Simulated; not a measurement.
A starting guess for Ge2Mo:

```xyz
3
Lattice="4.4816 0.0000 0.0000 -2.2408 3.8812 0.0000 0.0000 0.0000 4.8526" Properties=species:S:1:pos:R:3 pbc="T T T"
Mo     0.0000     0.0000     0.0000
Ge     0.0000     2.5875     2.4263
Ge     2.2408     1.2937     2.4263
```

Task: What pressure does PBE (plane waves, PAW) find here?

Result: -13.6 GPa.

Task: Cell and atoms are relaxed under the start's symmetry. What changes?

Result: The volume shrinks by 41.6 % and the energy changes by -1610 meV/atom; space group P6/mmm. Structure at the end of this first relaxation, on a coarse k-mesh:
```xyz
3
Lattice="4.6231 0.0000 0.0000 -2.3115 4.0037 0.0000 0.0000 0.0000 2.6616" Properties=species:S:1:pos:R:3 pbc="T T T"
Mo     0.0000     0.0000     0.0000
Ge     0.0000     2.6691     1.3308
Ge     2.3115     1.3346     1.3308
```

The cell is a constructed one: a structure type filled with these elements; neither database checked (COD, Materials Project) lists it. COD files the formula under space group No. 62, so this cell is another polymorph or a model. Whether it is the stable phase at ambient conditions was not checked. The cell was relaxed with PBE under the symmetry of its start; whether a distortion lowers the energy is not shown. No spin polarisation was allowed.

Potentials: the later of the program's two PAW sets.
